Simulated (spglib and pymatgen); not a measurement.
# SrAg5 in P6/mmm

Space group P6/mmm (No. 191); a = 5.7105 Å, b = 5.7105 Å, c = 4.6049 Å, α = 90.00°, β = 90.00°, γ = 120.00°

| atom | site | symmetry | x | y | z |
|---|---|---|---|---|---|
| Sr | 1a | 6/mmm | 0.0000 | 0.0000 | 0.0000 |
| Ag | 2c | -6m2 | 0.3333 | 0.6667 | 0.0000 |
| Ag | 3g | mmm | 0.5000 | 0.5000 | 0.5000 |

How many optical modes are there at Γ, of which symmetry, and which show in IR and Raman spectra?

Point group 6/mmm, 6 atoms in the primitive cell, 18 modes. Γ = B1g + E2g + 3A2u + B1u + B2u + 4E1u + E2u. Acoustic: A2u + E1u. IR active: 2A2u + 3E1u. Raman active: E2g. Silent: B1g + B1u + B2u + E2u. (Labels as in phonopy's character tables, standard setting.)

The structure is the DFT-relaxed one (GGA, GGA+U or r2SCAN) of Materials Project entry mp-2410. (spglib and pymatgen; tolerance 0.01 Å.)
